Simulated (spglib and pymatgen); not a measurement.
LaSe structure problem

A powder of LaSe is cubic.

Simulated powder pattern, Co Kα, λ = 1.79026 Å (kinematic, ideal powder, no thermal factors, no anomalous dispersion; the 18 strongest lines at most, above 1 %, up to 2θ = 90°):

```
2θ (°)  I/Imax (%)
------  ----------
29.43           12
34.12          100
49.02           73
58.22          5.7
61.07           25
71.85           12
79.48          2.4
81.98           35
```

Q: Index the lines and give the lattice centring and cell parameters.

A: With 1/d² = (h² + k² + l²)/a², the values of sin²θ stand in the ratios 3 : 4 : 8 : 11 : 12 : 16 : 19 : 20. Centring F, a = b = c = 6.103 Å, α = β = γ = 90.00°. Lines: 29.43° (111), 34.12° (200), 49.02° (220), 58.22° (311), 61.07° (222), 71.85° (400), 79.48° (331), 81.98° (420). The structure behind the pattern has space group Fm-3m (No. 225); the lines alone need not fix it.

Coordinates from mp-1161 of the Materials Project (computed, not measured). Worked out with spglib and pymatgen to 0.01 Å.
